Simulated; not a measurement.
Gd:
```xyz
2
Lattice="3.6281 0.0000 0.0000 -1.8140 3.1420 0.0000 0.0000 0.0000 5.8848" Properties=species:S:1:pos:R:3 pbc="T T T"
Gd     0.0000     2.0947     4.4136
Gd     1.8140     1.0473     1.4712
```
The run is spin-polarised.

This is the r²SCAN+D4-relaxed structure.

All from the unnamed program at the r²SCAN+D4 level (PAW), unless another level is named. Give the magnetic order.

ferromagnetic.

Space group P6_3/mmc (hcp (Mg type)). The r²SCAN+D4 relaxation kept the symmetry of its start. The final state is ferromagnetic, chosen from 2 collinear starts compared on coarse meshes (ties went to the first, and starts can fall back to one state), not a proven ground state. Textbook magnetic order: ferromagnetic. The 4f shell is in the valence, and the state reached may lie above the lowest one. Other orbital occupations within this spin state were not tried. No Hubbard U is applied. The pairwise dispersion correction was not fitted to metals. Spin–orbit coupling is left out wherever it is not named.

Potentials: the later of the program's two PAW sets.
